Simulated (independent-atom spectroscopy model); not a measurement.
# X-ray reflectivity of Al / CoSi₂ / SiO₂

Calculated: specular X-ray reflectivity by Parratt recursion with Névot-Croce roughness and Henke factors; no beam divergence or background; θ is the grazing angle of incidence, not 2θ. Photon energy 17479.3 eV; layers from the top.

| layer | density (g/cm³) | thickness (nm) | roughness of its top (nm) |
| --- | --- | --- | --- |
| Al | 2.32 | 3.59 | 0.37 |
| CoSi₂ | 4.35 | 15.7 | 0.79 |
| SiO₂ | 2.2 | substrate | 0.51 |

```
θ (°)  log₁₀ R
 0.07    -0.01
 0.09    -0.01
 0.11    -0.04
 0.13    -0.13
 0.15    -0.51
 0.17    -1.71
 0.19    -2.09
 0.21    -1.78
 0.23    -2.09
 0.25    -2.88
 0.27    -3.32
 0.29    -2.98
 0.31    -3.18
 0.33    -3.82
 0.35    -3.51
 0.37    -3.16
 0.39    -3.19
 0.41    -3.60
 0.43    -4.79
 0.45    -3.86
 0.47    -3.44
 0.49    -3.41
 0.51    -3.67
 0.53    -4.29
 0.55    -4.45
 0.57    -3.94
 0.59    -3.81
 0.61    -3.97
 0.63    -4.45
 0.65    -5.19
 0.67    -4.62
 0.69    -4.35
 0.71    -4.43
 0.73    -4.84
 0.75    -5.95
 0.77    -5.29
 0.79    -4.88
 0.81    -4.89
 0.83    -5.28
 0.85    -6.40
 0.87    -5.65
 0.89    -5.21
 0.91    -5.19
 0.93    -5.50
 0.95    -6.24
 0.97    -5.94
 0.99    -5.50
 1.01    -5.44
 1.03    -5.65
 1.05    -6.18
```

The reflectivity stays below one half from 0.15° on. Away from its ends the grid shows 9 minima deeper than 0.02 in log₁₀ R, and log₁₀ R is -6.2 at 1.05°.
